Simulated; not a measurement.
YSi2 in space group I4_1/amd (No. 141; Y on 4a, Si on 8e) at seven volumes, PBEsol in a plane-wave PAW code, shape and atoms relaxed at the three compressed volumes. The three expanded cells keep the equilibrium shape and fractional coordinates, uniformly scaled. One row is withheld.

| V (Å³/atom) | P (GPa) |
|---|---|
| 16.990 | 11.04 |
| 17.550 | 6.78 |
| 18.110 | 3.10 |
| 18.670 | 0.00 |
| 19.231 | ? |
| 19.791 | -4.77 |
| 20.351 | -6.63 |

### Question
Fit the shown pressures and predict the withheld one.

### Answer
P = (3/2)B₀(x^(7/2) − x^(5/2))[1 + (3/4)(B′ − 4)(x − 1)] with x = (V₀/V)^(2/3). Least squares on the six rows gives V₀ = 18.675 Å³/atom, B₀ = 94.0 GPa, B′ = 4.60. At V = 19.231, x = 0.9806 and P = -2.58 GPa. The run itself gave -2.58 GPa.

The first step of the workflow began from a Materials Project structure, measured or hypothetical; the Crystallography Open Database copy checked does not list it. COD files the formula under space group No. 191, so this cell is another polymorph or a model. Its standing as an ambient phase is unchecked. The cell was relaxed with PBEsol under the symmetry of its start; of distortions, only those at the zone centre were tested. No spin polarisation was allowed.

Potentials: the later of the program's two PAW sets.
